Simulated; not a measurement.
# Polymorphs of TmH₃

All numbers below come from DFT PBE, scalar-relativistic, plane waves, PAW, and for the lanthanide a 4f-in-core norm-conserving potential. All cells share a 690 eV cutoff and Γ-centred k meshes spaced at most about 0.3 Å⁻¹ (about 0.25 or finer for metals, 2π included). No spin polarisation.

Energies over the elements count from the elements' standard structures at the same level (H₂ as a molecule), with no fitted energy shifts.

Temperature and zero-point effects are left out. Larger cells and other orderings weren't all tried, so the list isn't exhaustive. Kohn–Sham gaps at this level usually fall short of measured ones. The zero gap of Fm-3m may come from the functional, which often closes small gaps. With hydrogen, zero-point motion can shift formation energies by some tens of meV/atom.

Invented guesses were relaxed alike, and ends that match in structure were merged. ΔE counts from the first row. Coordination counts H atoms around Tm (those within 1.25 times the shortest such distance or 1.15 times the sum of covalent radii, 1.27 where that leaves under three; a plus sign parts nearer from farther groups). The ends were matched against large subsets of the Crystallography Open Database and the Materials Project, so a missing match doesn't prove that a structure is unreported.

| # | reached from | type and space group | atoms | Å³/atom | coordination | ΔE (meV/atom) | gap on mesh (eV) | in databases |
| --- | --- | --- | --- | --- | --- | --- | --- | --- |
| 1 | GdCl3 type (P6_3/m) | P6_3/m (No. 176) | 8 | 11.1 | Tm 9 | 0 | 3.13 | no match |
| 2 | a relaxed cell, shaken at random and relaxed again | Pmmn (No. 59) | 8 | 8.3 | Tm 12 | 15 | 0.92 | no match |
| 3 | CsK3 type (Fm-3m) | BiF3 (D0_3), Fm-3m (No. 225) | 4 | 8.0 | Tm 8+6 | 40 | 0.00 | no match |
| 4 | Sm3Lu type (P6_3/mmc) | Ni3Sn (D0_19), P6_3/mmc (No. 194) | 8 | 8.9 | Tm 12 | 101 | 0.77 | no match |

The lowest: Space group P6_3/m (No. 176), hexagonal, a = 5.476 Å, c = 3.434 Å. Tm is surrounded by 9 H at 2.14–2.19 Å; H has 3 Tm at 2.14–2.19 Å, 4 H at 2.34–2.40 Å and 4 H at 2.69 Å. Its energy over the elements is −0.560 eV/atom. It lies below the elements, which doesn't yet make it stable against other compounds or structures. An observed structure of this formula, if there is one, may be missing.

```
CELL_PARAMETERS angstrom
5.47612 0.00000 0.00000
-2.73806 4.74246 0.00000
0.00000 0.00000 3.43368
ATOMIC_POSITIONS crystal
Tm 0.33333 0.66667 0.25000
Tm 0.66667 0.33333 0.75000
H 0.41526 0.32395 0.25000
H 0.09130 0.41526 0.75000
H 0.67605 0.09130 0.25000
H 0.58474 0.67605 0.75000
H 0.90870 0.58474 0.25000
H 0.32395 0.90870 0.75000
```

The second: Space group Pmmn (No. 59), orthorhombic, a = 3.648 Å, b = 4.648 Å, c = 3.914 Å. Tm has 12 H at 2.17–2.38 Å; around H on a site of symmetry m lie 1 H at 2.08 Å, 3 Tm at 2.17–2.20 Å, 6 H at 2.28–2.35 Å, 1 Tm at 2.38 Å and 1 H at 2.49 Å; around H on a site of symmetry mm2 lie 2 H at 2.08 Å, 4 Tm at 2.25–2.35 Å, 4 H at 2.28 Å and 2 H at 2.49 Å. Counting H atoms around Tm, the first has Tm 9 and the second has Tm 12. Cells relaxed within their symmetry can be saddle points. Some structure types and database cells were kept out of the candidates from the start, so a known form may be missing.

The lanthanide is trivalent by construction, without f bands, f moments or other valences. The reference runs of the other elements, and any phases without the lanthanide, used 420 eV, which shifts energies against them by under 10 meV/atom. The lanthanide's reference is the lowest of its hcp, dhcp and fcc cells.
